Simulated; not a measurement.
Here is the system:

KNbO₃ (cubic perovskite)

```cif
data_KNbO3
_chemical_formula_sum 'K1 Nb1 O3'
_space_group_name_H-M_alt 'Pm-3m'
_space_group_IT_number 221
_space_group_name_Hall '-P 4 2 3'
_cell_length_a 3.99619
_cell_length_b 3.99619
_cell_length_c 3.99619
_cell_angle_alpha 90.000
_cell_angle_beta 90.000
_cell_angle_gamma 90.000
loop_
_atom_site_label
_atom_site_type_symbol
_atom_site_symmetry_multiplicity
_atom_site_Wyckoff_symbol
_atom_site_fract_x
_atom_site_fract_y
_atom_site_fract_z
_atom_site_occupancy
K1 K 1 a 0.00000 0.00000 0.00000 1
Nb1 Nb 1 b 0.50000 0.50000 0.50000 1
O1 O 3 c 0.00000 0.50000 0.50000 1
```

Equation-of-state scan: isotropic scaling of the cell above, V₀ being its volume. Symmetry pins the atoms to their sites.

The numbers are results of r2SCAN (plane waves to 500 eV, PAW, scalar-relativistic), not measurements. k mesh 9×9×9 (Γ-centred), Fermi-Dirac smearing 0.05 eV. Energies are smeared free energies. Compression counts positive. KNbO3 is run without spin polarisation. KNbO3 was relaxed with its symmetry unable to fall. This is a high-temperature form of KNbO3. The zero of ΔE is the relaxed starting cell.

The scan covers V/V₀ from 0.940 to 1.060 in 13 points.

Problem. What is the fitted pressure derivative B₀′?

Solution. 4.5.

Problem. What bulk modulus B₀ follows from a third-order Birch-Murnaghan fit?

Solution. 195 GPa.

(A scan under strain: stresses follow from slopes of the energy per volume, elastic moduli from its curvatures.)
